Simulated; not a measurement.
NbAl₃:
```cif
data_Al3Nb
_chemical_formula_sum 'Al3 Nb1'
_space_group_name_H-M_alt 'P 1'
_space_group_IT_number 1
_cell_length_a 5.06605
_cell_length_b 5.06605
_cell_length_c 5.06605
_cell_angle_alpha 135.657
_cell_angle_beta 135.657
_cell_angle_gamma 64.511
loop_
_space_group_symop_operation_xyz
  'x, y, z'
loop_
_atom_site_label
_atom_site_type_symbol
_atom_site_fract_x
_atom_site_fract_y
_atom_site_fract_z
_atom_site_occupancy
Al1 Al 0.50000 0.50000 0.00000 1
Al2 Al 0.75000 0.25000 0.50000 1
Al3 Al 0.25000 0.75000 0.50000 1
Nb1 Nb 0.00000 0.00000 0.00000 1
```

Relaxed with PBEsol.

Decompose the optical modes at the zone centre into irreducible representations, and say which are infrared and Raman allowed.

Point group 4/mmm: Γ_opt = 2A2u + B1g + Eg + 2Eu. Infrared: A2u, Eu. Raman: B1g, Eg.

Assign frequencies (DFPT, PBEsol in a plane-wave PAW code).

A2u 174, Eu 220, B1g 278, A2u 318, Eu 340, Eg 360 cm⁻¹.

Subscripts of B labels follow the axes of the standard setting.

Space group I4/mmm. The workflow started from a Materials Project entry (that database holds measured and hypothetical structures alike); the Crystallography Open Database copy checked does not list it. With Al and Nb taken as one species the cell has the higher symmetry I4/mmm, so it may be an ordered model of a mixed-site phase. Its standing as an ambient phase is unchecked. Symmetry was held in the PBEsol relaxation; of distortions, only those at the zone centre were tested. No spin polarisation was allowed. As this level gives no gap, phonon frequencies hold no LO–TO term and depend on the k-mesh and smearing (Fermi–Dirac, 0.1 eV here).

Potentials: the later of the program's two PAW sets.
